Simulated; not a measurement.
C:
```
CELL_PARAMETERS angstrom
      6.84931     0.00000     0.00000
     -3.42466     5.93168     0.00000
      0.00000     0.00000    26.00000
ATOMIC_POSITIONS crystal
  C  0.20679 0.00000 0.50000
  C  0.20679 0.20679 0.50000
  C  0.00000 0.20679 0.50000
  C  0.79321 0.00000 0.50000
  C  0.79321 0.79321 0.50000
  C  0.00000 0.79321 0.50000
  C  0.41150 0.00000 0.50000
  C  0.41150 0.41150 0.50000
  C  0.00000 0.41150 0.50000
  C  0.58850 0.00000 0.50000
  C  0.58850 0.58850 0.50000
  C  0.00000 0.58850 0.50000
```
Free-standing layer in the xy plane with vacuum along z and no interaction between images.

Relaxed with r²SCAN+D4. Independent particles, no excitons; A = (ω/c) L ε₂ for a thin sheet at normal incidence, 0.1 eV broadening.

Task: Tabulate the absorbance from r²SCAN+D4 (plane waves, PAW).

Result: 

```tsv
E (eV)	A xx (%)
0.2	0.0
0.4	0.0
0.6	3.0
0.8	3.9
1.0	3.7
1.2	4.1
1.4	5.6
1.6	9.3
1.8	4.1
2.0	2.1
2.2	1.2
2.4	1.9
2.6	3.9
2.8	6.7
3.0	6.5
3.2	3.7
3.4	2.0
3.6	1.5
3.8	2.1
4.0	2.9
4.2	1.6
4.4	1.3
4.6	1.4
4.8	1.0
5.0	0.8
5.2	1.3
5.4	4.5
5.6	1.8
5.8	1.0
6.0	1.0
6.2	7.2
6.4	9.9
6.6	8.2
6.8	9.4
7.0	6.5
7.2	5.4
7.4	4.6
7.6	4.3
7.8	5.3
8.0	3.5
```

Space group P6/mmm (γ-graphyne-type). The layer was typed in or built on a layer type; whether it exists free-standing was not checked. It is flat by the symmetry kept. The r²SCAN+D4 relaxation kept the symmetry of its start; its stability against distortions is not shown here.

Potentials: the later of the program's two PAW sets.
